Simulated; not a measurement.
CrHgF6:
```cif
data_Cr3F18Hg3
_chemical_formula_sum 'F18 Cr3 Hg3'
_space_group_name_H-M_alt 'R-3 :H'
_space_group_IT_number 148
_space_group_name_Hall '-R 3'
_cell_length_a 5.12525
_cell_length_b 5.12525
_cell_length_c 14.25836
_cell_angle_alpha 90.000
_cell_angle_beta 90.000
_cell_angle_gamma 120.000
loop_
_atom_site_label
_atom_site_type_symbol
_atom_site_symmetry_multiplicity
_atom_site_Wyckoff_symbol
_atom_site_fract_x
_atom_site_fract_y
_atom_site_fract_z
_atom_site_occupancy
F1 F 18 f 0.29827 0.28124 0.07431 1
Cr1 Cr 3 a 0.00000 0.00000 0.00000 1
Hg1 Hg 3 b 0.00000 0.00000 0.50000 1
```
(The calculation used a cell of 8 atoms; values per cell refer to that cell.)
The run is spin-polarised, in the one order tried: ferromagnetic.

Relaxed at zero pressure with the unnamed program at the r²SCAN level (PAW).

**Question.** The volume is lowered by 6 % and shape and atoms relax at that volume. What pressure results, and how do the axes share the change?

**Answer.** 2.2 GPa; a -2.5 %, b -2.5 %, c -1.1 %; the energy rises by 5 meV/atom.

**Question.** The gap sampled on the k-mesh is 0.62 eV before. And after?

**Answer.** 0.55 eV.

**Question.** Give the new structure.

**Answer.** 
Space group R-3, hexagonal axes (No. 148); a = b = 4.998 Å, c = 14.096 Å, α = β = 90.00°, γ = 120.00°

| atom | site | symmetry | x | y | z |
|---|---|---|---|---|---|
| F | 18f | 1 | 0.3128 | 0.0352 | 0.0749 |
| Cr | 3a | -3. | 0.0000 | 0.0000 | 0.0000 |
| Hg | 3b | -3. | 0.0000 | 0.0000 | 0.5000 |

The table describes the crystal turned by a twofold rotation about the a axis relative to the starting CIF, an equivalent setting; the jump in the y of F comes from this, and the fluorines themselves move only slightly. The phase is kept; no other phase was compared at this pressure.

The workflow started from an entry of the Crystallography Open Database (COD). Its standing as an ambient phase is unchecked. Symmetry was held in the r²SCAN relaxation; its stability against distortions is not shown here. Spin order of the final state: ferromagnetic, the only order run, not a proven ground state. The cell computed holds one magnetic atom, so no antiferromagnetic order was within reach. Other orbital occupations within this spin state were not tried. No Hubbard U is applied. Scalar-relativistic: spin–orbit coupling is off unless named, which matters more the heavier the elements.

Potentials: the later of the program's two PAW sets.
